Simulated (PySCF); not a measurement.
**Data sheet of the cation BH2+ (SMILES [BH2+], charge +1, singlet, linear)**

**Molecular properties.** Highest occupied level: -20.32 eV (B3LYP/def2-TZVPD, PySCF) [1]. Highest occupied level: -24.50 eV (HF/def2-TZVPD, PySCF) [2]. Highest occupied level: -18.95 eV (PBE/def2-TZVPD, PySCF) [1]. Highest occupied level: -19.33 eV (r2SCAN/def2-TZVPD, PySCF) [1]. Highest occupied level: -23.19 eV (ωB97X/def2-TZVPD, PySCF) [2]. Mean static polarisability: 9.58 bohr³ (B3LYP/def2-TZVPD, PySCF) [1]. Mean static polarisability: 9.19 bohr³ (HF/def2-TZVPD, PySCF) [2]. Mean static polarisability: 9.78 bohr³ (PBE/def2-TZVPD, PySCF) [1]. Mean static polarisability: 9.71 bohr³ (r2SCAN/def2-TZVPD, PySCF) [1]. Mean static polarisability: 9.57 bohr³ (ωB97X/def2-TZVPD, PySCF) [2]. Orbital gap: 9.17 eV (B3LYP/def2-TZVPD, PySCF) [1]. Orbital gap: 17.93 eV (HF/def2-TZVPD, PySCF) [2]. Orbital gap: 6.84 eV (PBE/def2-TZVPD, PySCF) [1]. Orbital gap: 7.79 eV (r2SCAN/def2-TZVPD, PySCF) [1]. Orbital gap: 15.05 eV (ωB97X/def2-TZVPD, PySCF) [2].

[1] gas phase, geometry PBE0-D3(BJ)/def2-TZVPD. [2] gas phase, geometry B3LYP-D3(BJ)/def2-TZVPD.

Read each number with its level of theory.
